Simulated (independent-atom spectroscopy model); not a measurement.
## X-ray reflectivity of ZnSe / Al₂O₃

Model calculation of the specular X-ray reflectivity by Parratt recursion with Névot-Croce roughness and Henke factors; no beam divergence or background; θ is the grazing angle of incidence, not 2θ. Photon energy 17479.3 eV; layers from the top.

| layer | density (g/cm³) | thickness (nm) | roughness of its top (nm) |
| --- | --- | --- | --- |
| ZnSe | 4.61 | 39.8 | 0.15 |
| Al₂O₃ | 3.95 | substrate | 0.25 |

(θ (°), log₁₀ R): (0.060, -0.03), (0.070, -0.03), (0.080, -0.04), (0.090, -0.05), (0.100, -0.06), (0.110, -0.07), (0.120, -0.10), (0.130, -0.17), (0.140, -0.46), (0.150, -0.83), (0.160, -0.99), (0.170, -1.27), (0.180, -1.39), (0.190, -1.46), (0.200, -1.64), (0.210, -1.81), (0.220, -1.85), (0.230, -1.90), (0.240, -2.05), (0.250, -2.19), (0.260, -2.22), (0.270, -2.23), (0.280, -2.34), (0.290, -2.48), (0.300, -2.54), (0.310, -2.53), (0.320, -2.57), (0.330, -2.69), (0.340, -2.80), (0.350, -2.81), (0.360, -2.80), (0.370, -2.86), (0.380, -2.98), (0.390, -3.06), (0.400, -3.05), (0.410, -3.04), (0.420, -3.11), (0.430, -3.22), (0.440, -3.28), (0.450, -3.25), (0.460, -3.25), (0.470, -3.33), (0.480, -3.43), (0.490, -3.47), (0.500, -3.44), (0.510, -3.44), (0.520, -3.52), (0.530, -3.62), (0.540, -3.65), (0.550, -3.61), (0.560, -3.62), (0.570, -3.69), (0.580, -3.79), (0.590, -3.81), (0.600, -3.77), (0.610, -3.78), (0.620, -3.85), (0.630, -3.94), (0.640, -3.96), (0.650, -3.92)

The reflectivity stays below one half from 0.14° on. Away from its ends the grid shows 5 minima deeper than 0.02 in log₁₀ R, and log₁₀ R is -3.9 at 0.65°.
